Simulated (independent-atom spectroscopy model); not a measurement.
**LaTl₂P₂S₇: ion backscattering**

Material: LaTl₂P₂S₇, density 4.377 g/cm³ (from a DFT-relaxed cell). Simulated ion backscattering from a thin film (Rutherford cross sections with L'Ecuyer screening, mean atomic weights, no energy loss or resonances); ideal resolution, and atoms about as light as the ion give no peak.

Input settings:

```yaml
task: "rbs"
elements: ["La", "Tl", "P", "S"]
counts: [1, 2, 2, 7]
density: 4.377   # g/cm^3
ion: "He"
ion_energy: 1.0   # MeV
scattering_angle: 170   # deg
```

Conditions: 1 MeV ⁴He ions, scattering angle 170°.

```
energy (keV)  assignment  relative intensity  kinematic factor  cross section (b/sr)
         597           P                 3.4            0.5970                  1.14
         608           S                13.7            0.6076                  1.30
         892          La                25.1            0.8919                  16.7
         925          Tl               100.0            0.9252                  33.3
```

Question: How do the shares of the listed intensity compare with the atomic fractions?

Answer: Tl: 70.3 % of the intensity, 16.7 % of the atoms; La: 17.6 % of the intensity, 8.3 % of the atoms; S: 9.6 % of the intensity, 58.3 % of the atoms; P: 2.4 % of the intensity, 16.7 % of the atoms. The Rutherford cross section grows roughly as Z².
